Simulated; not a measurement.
The relaxed structure here is a generated cell of W2C: the first start was made by placing the elements on the sites of a structure type, and the end was not matched to a known phase here, so it may be hypothetical.

A relaxed structure of W2C. Space group Fm-3m (No. 225), AFLOW prototype AB2_cF12_225_a_c (C1, as in CaF2). These are PBEsol (plane waves to 420 eV, PAW, scalar-relativistic) values and carry that method's errors.

```xyz
3
Lattice="0.0000 2.6693 2.6693 2.6693 0.0000 2.6693 2.6693 2.6693 0.0000" Properties=species:S:1:pos:R:3 pbc="T T T"
C      0.0000     0.0000     0.0000
W      1.3346     1.3346     1.3346
W      4.0039     4.0039     4.0039
```

For W2C, the volume per atom is 12.68 Å³, the density is 16.58 g/cm³ and the band gap is no gap (metallic). The density of states at the Fermi level comes out as about 1.1 states/eV/atom (0.05 eV Fermi–Dirac broadening, 15×15×15 k-mesh). The shortest distances is C–W 2.31 Å; W–W 2.67 Å. The k-mesh is 15×15×15.

Band energies at high-symmetry points (eV from the Fermi level; labels of this space group; no spin-orbit coupling), from −5 eV up to 4.5 eV:

```json
[
 {"point": "Γ", "energies": "-1.40 3.60 3.60 3.60 4.15 4.15 4.15"},
 {"point": "X", "energies": "-4.41 -4.23 -4.23 -3.98 -3.85 0.52 0.52 1.06 1.06 3.74 4.11"},
 {"point": "U", "energies": "-4.78 -4.54 -3.12 -2.39 0.01 0.16 0.90 1.08 2.57"},
 {"point": "K", "energies": "-4.78 -4.54 -3.12 -2.39 0.01 0.16 0.90 1.08 2.57"},
 {"point": "L", "energies": "-2.10 -2.10 -1.75 -0.42 -0.42 -0.27 -0.27 0.18"},
 {"point": "W", "energies": "-3.52 -2.74 -2.74 -0.22 -0.22 0.44 1.81 2.25"}
]
```

No spin polarisation in the result.

The run could not lose the symmetry of its start: the end is stationary, and may be a saddle point rather than a minimum.

All atoms sit on sites fixed by symmetry, so only the cell could relax.
